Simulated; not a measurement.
VC:
```cif
data_C4V4
_chemical_formula_sum 'V4 C4'
_space_group_name_H-M_alt 'Fm-3m'
_space_group_IT_number 225
_space_group_name_Hall '-F 4 2 3'
_cell_length_a 4.11671
_cell_length_b 4.11671
_cell_length_c 4.11671
_cell_angle_alpha 90.000
_cell_angle_beta 90.000
_cell_angle_gamma 90.000
loop_
_atom_site_label
_atom_site_type_symbol
_atom_site_symmetry_multiplicity
_atom_site_Wyckoff_symbol
_atom_site_fract_x
_atom_site_fract_y
_atom_site_fract_z
_atom_site_occupancy
V1 V 4 a 0.00000 0.00000 0.00000 1
C1 C 4 b 0.50000 0.50000 0.50000 1
```
(The calculation used a cell of 2 atoms; values per cell refer to that cell.)

Relaxed with PBEsol.

Decompose the optical modes at the zone centre into irreducible representations, and say which are infrared and Raman allowed.

Point group m-3m: Γ_opt = T1u. Infrared: T1u. Raman: none.

Assign frequencies (DFPT, DFT-PBEsol with PAW potentials).

T1u 572 cm⁻¹.

The PBEsol relaxation kept the symmetry of its start; of distortions, only those at the zone centre were tested. The workflow began spin-polarised and lost its moments. As this level gives no gap, phonon frequencies hold no LO–TO term and depend on the k-mesh and smearing (Fermi–Dirac, 0.1 eV here).

Potentials: the later of the program's two PAW sets.
